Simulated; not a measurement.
A plane-wave DFT run (scalar-relativistic PAW potentials unless the input names others): input and command.

```yaml
crystal:
  lattice:
    - [4.4773445734, 0.0, 0.0]
    - [0.0, 4.4773445734, 0.0]
    - [0.0, 0.0, 6.3244155349]
  atoms:
    - { symbol: Ge, position: [0.0, 0.0, 0.0] }
    - { symbol: Te, position: [0.0, 0.0, 0.5] }
    - { symbol: Te, position: [0.5, 0.5, 0.0] }
    - { symbol: Pb, position: [0.5, 0.5, 0.5] }
basis:
  ecutwfc: 420
kpoints:
  mp_grid: { grid: [1, 1, 1] }
hamiltonian:
  xc: lda
scf:
  occupations: { method: gaussian, width: 0.01 }
  max_iter: 100
output:
  forces: true
  eigenvalues: true
  stress: true
relax:
  adjacent_minimum: "off"
  f_tol: 0.005
  max_steps: 50
  cell: { stress_tol: 0.05 }
```

```bash
dft run input.yaml --threads 1 --pin off --max-ram 2560MiB --backend cpu --events-out ev --progress --plain --runs-dir out
```

Abridged log:
```
Basis set: ecut = 420 eV, 2477 PW (Γ)
Bands: 36, of which v1, the nominal top of the filled ones, is band 30 counted from 1 (29 counted from 0)
Symmetry: 16 space group operations
k-points: 1
SCF iter   1: F=—  HF=-29473.892874 eV  |F-HF|=—  |Δ(HF+E_count)|=         —  Δρ=1.57e-2  dr2=4.39e-1  ethr=1.77e-3  ⟨swp⟩=6.0  Hψ=139  notcnv=0
SCF iter   2: F=—  HF=-29473.809593 eV  |F-HF|=—  |Δ(HF+E_count)|=   8.33e-2  Δρ=9.44e-3  dr2=1.67e-1  ethr=7.32e-4  ⟨swp⟩=2.0  Hψ=45  notcnv=0
SCF iter   3: F=—  HF=-29473.777961 eV  |F-HF|=—  |Δ(HF+E_count)|=   3.16e-2  Δρ=1.36e-3  dr2=3.91e-3  ethr=2.78e-4  ⟨swp⟩=2.0  Hψ=48  notcnv=0  defer=2
SCF iter   4: F=—  HF=-29473.778205 eV  |F-HF|=—  |Δ(HF+E_count)|=   2.45e-4  Δρ=5.30e-4  dr2=3.36e-4  ethr=6.52e-6  ⟨swp⟩=2.0  Hψ=63  notcnv=0  defer=2
SCF iter   5: F=—  HF=-29473.778402 eV  |F-HF|=—  |Δ(HF+E_count)|=   1.96e-4  Δρ=1.97e-4  dr2=4.91e-5  ethr=5.60e-7  ⟨swp⟩=2.0  Hψ=55  notcnv=0  defer=2
SCF iter   6: F=—  HF=-29473.778406 eV  |F-HF|=—  |Δ(HF+E_count)|=   4.61e-6  Δρ=5.67e-5  dr2=3.75e-6  ethr=8.18e-8  ⟨swp⟩=2.0  Hψ=54  notcnv=0  defer=2
SCF iter   7: F=—  HF=-29473.778409 eV  |F-HF|=—  |Δ(HF+E_count)|=   2.88e-6  Δρ=1.16e-5  dr2=1.57e-7  ethr=6.26e-9  ⟨swp⟩=2.0  Hψ=54  notcnv=0  defer=2
SCF iter   8: F=-29473.778409 eV  HF=-29473.778409 eV  |F-HF|=9.05e-9  |Δ(HF+E_count)|=   2.70e-7  Δρ=3.03e-6  dr2=9.58e-9  ethr=1.67e-10  ⟨swp⟩=10.0  Hψ=176  notcnv=0
SCF 1 converged in 8 iterations: F = -29473.778409 eV  dr2 = 9.58e-9
relax step   1: F+E_penalty+E_count = -29473.77840942 eV  Δ(F+E_penalty+E_count) = +0.000e0 eV  max|allowed force component| = 1.117e-23 eV/Å  Δτ_max = 0.0000 Å  P = +0.482 GPa  Ω = 126.783 Å³  (8 SCF iters, dr2 threshold 1.00e-7 eV, accepted)
Crystal: 4 atoms, lattice volume = 127.304 Å³
Basis set: ecut = 420 eV, 2485 PW (Γ)
Initial density: handed on by an earlier stage of this run
Initial wavefunctions: those handed on with the density
   ...
SCF iter   4: F=—  HF=-29474.338827 eV  |F-HF|=—  |Δ(HF+E_count)|=   8.93e-7  Δρ=1.79e-5  dr2=5.39e-7  ethr=8.53e-9  ⟨swp⟩=2.0  Hψ=56  notcnv=0
SCF iter   5: F=-29474.338827 eV  HF=-29474.338827 eV  |F-HF|=3.23e-8  |Δ(HF+E_count)|=   6.16e-8  Δρ=7.21e-6  dr2=6.54e-8  ethr=6.67e-10  ⟨swp⟩=5.0  Hψ=140  notcnv=0
SCF 5 converged in 5 iterations: F = -29474.338827 eV  dr2 = 6.54e-8
relax step   5: F+E_penalty+E_count = -29474.33882653 eV  Δ(F+E_penalty+E_count) = -1.552e-3 eV  max|allowed force component| = 2.416e-30 eV/Å  Δτ_max = 0.0000 Å  P = -0.013 GPa  Ω = 128.927 Å³  energy of the carried Pulay correction = -2.483e-4 eV  (5 SCF iters, dr2 threshold 4.00e-7 eV, accepted)
Initial wavefunctions: pseudopotential atomic-orbital guess (no wavefunctions were taken with the density)
SCF iter   1: F=—  HF=-29474.338492 eV  |F-HF|=—  |Δ(HF+E_count)|=         —  Δρ=7.75e-4  dr2=1.73e-5  ethr=3.25e-7  ⟨swp⟩=3.0  Hψ=225  notcnv=0
SCF iter   2: F=—  HF=-29474.339195 eV  |F-HF|=—  |Δ(HF+E_count)|=   7.03e-4  Δρ=3.91e-4  dr2=4.41e-6  ethr=2.89e-8  ⟨swp⟩=2.0  Hψ=39  notcnv=0
SCF iter   3: F=—  HF=-29474.339446 eV  |F-HF|=—  |Δ(HF+E_count)|=   2.51e-4  Δρ=6.06e-6  dr2=9.17e-9  ethr=7.36e-9  ⟨swp⟩=1.0  Hψ=36  notcnv=0
SCF iter   4: F=—  HF=-29474.339446 eV  |F-HF|=—  |Δ(HF+E_count)|=   2.59e-8  Δρ=1.27e-6  dr2=1.76e-9  ethr=1.53e-11  ⟨swp⟩=2.0  Hψ=66  notcnv=0
SCF iter   5: F=—  HF=-29474.339446 eV  |F-HF|=—  |Δ(HF+E_count)|=  3.53e-10  Δρ=3.74e-7  dr2=2.20e-10  ethr=2.94e-12  ⟨swp⟩=2.0  Hψ=51  notcnv=0
SCF iter   6: F=-29474.339446 eV  HF=-29474.339446 eV  |F-HF|=3.64e-11  |Δ(HF+E_count)|=  1.42e-10  Δρ=1.45e-7  dr2=3.92e-11  ethr=1.00e-12  ⟨swp⟩=5.0  Hψ=121  notcnv=0
SCF 6 converged in 6 iterations: F = -29474.339446 eV  dr2 = 3.92e-11
SCF converged after 6 iterations
Free energy (F): -29474.339446 eV
Harris-Foulkes:  -29474.339446 eV  (|F-HF|=3.64e-11)
Internal energy: -29474.339446 eV  (E = F + TS)
E sigma→0 (E₀):  -29474.339446 eV
Fermi energy:    8.777850 eV
--- Forces (eV/Å), atoms counted from 1 ---
  atom   1  Ge     0.00000000     0.00000000     0.00000000
  atom   2  Te     0.00000000     0.00000000     0.00000000
  atom   3  Te     0.00000000     0.00000000     0.00000000
  atom   4  Pb     0.00000000     0.00000000     0.00000000
--- Stress (GPa, compression-positive) ---
       -0.019292       0.000000       0.000000
        0.000000      -0.019292       0.000000
        0.000000       0.000000      -0.010061
  P = ⅓ Tr σ = -0.0162 GPa (-0.162 kbar)
--- Relaxed structure (5 steps of the walk, 5 accepted, 1 SCFs on fresh bases) ---
  F+E_penalty+E_count = -29474.33944587 eV   max|allowed force component| = 1.939e-26 eV/Å   (the final SCF, on the basis selected at the relaxed cell)
  cell:  # Å, volume = 128.9271 Å³
    - [4.67270561, 0.0, 0.0]
    - [0.0, 4.67270561, 0.0]
    - [0.0, 0.0, 5.90482852]
  atoms:
    - { symbol: Ge, position: [0.0, 0.0, 0.0] }
    - { symbol: Te, position: [0.0, 0.0, 0.5] }
    - { symbol: Te, position: [0.5, 0.5, 0.0] }
    - { symbol: Pb, position: [0.5, 0.5, 0.5] }
```

Problem. Find the fault.

Solution. The fault is one k-point for a small cell (kpoints.mp_grid.grid: [8, 8, 6] → [1, 1, 1], the first being the value of the sound run). Setting it back cures it. The run converged all the same, with an energy at zero smearing 320 meV/atom below the reference's, a relaxed volume of 32.23 Å³/atom, pressure -0.02 GPa, largest force 0.000 eV/Å, gap on the mesh 3.48 eV, so convergence alone doesn't show that an input is right. A reference run from the same start on usual settings converged, and the end of its own relaxation has a relaxed volume of 29.18 Å³/atom, pressure -0.01 GPa, largest force 0.000 eV/Å, gap on the mesh 0.03 eV.

Time: 3.6 s on 1 thread of Arm Neoverse V2 (shared host), peak memory 0.31 GiB.